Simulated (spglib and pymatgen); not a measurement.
Cd(InTe₂)₂: one structure

This cell was written in a non-standard basis with a shifted origin.

```yaml
crystal:
  lattice:
    - [-4.55370, 5.50072, 12.18102]
    - [-3.87472, 6.69284, 0.39055]
    - [-0.72209, -2.91379, -7.13782]
  atoms:
    - { symbol: Cd, position: [0.24267, 0.21721, 0.89196] }
    - { symbol: In, position: [0.24267, 0.71721, 0.39196] }
    - { symbol: In, position: [0.74267, 0.96721, 0.14196] }
    - { symbol: Te, position: [0.74785, 0.12115, 0.53402] }
    - { symbol: Te, position: [0.20185, 0.35409, 0.21944] }
    - { symbol: Te, position: [0.73749, 0.58551, 0.97766] }
    - { symbol: Te, position: [0.28349, 0.80809, 0.83672] }
```

Question: Determine the space group and list the independent atoms.

Answer: Tetragonal, point group -4, Pearson symbol tI14; the primitive cell holds 7 atoms. Sites, in one of the equivalent choices of origin:

Space group I-4 (No. 82); a = 6.362 Å, b = 6.362 Å, c = 12.606 Å, α = 90.00°, β = 90.00°, γ = 90.00°

```tsv
atom	site	symmetry	x	y	z
Cd	2a	-4..	0.0000	0.0000	0.0000
In	2b	-4..	0.0000	0.0000	0.5000
In	2d	-4..	0.5000	0.0000	0.2500
Te	8g	1	0.2270	0.2678	0.3639
```

The structure is the DFT-relaxed one (GGA, GGA+U or r2SCAN) of Materials Project entry mp-21374. Analysis: spglib and pymatgen, 0.01 Å.
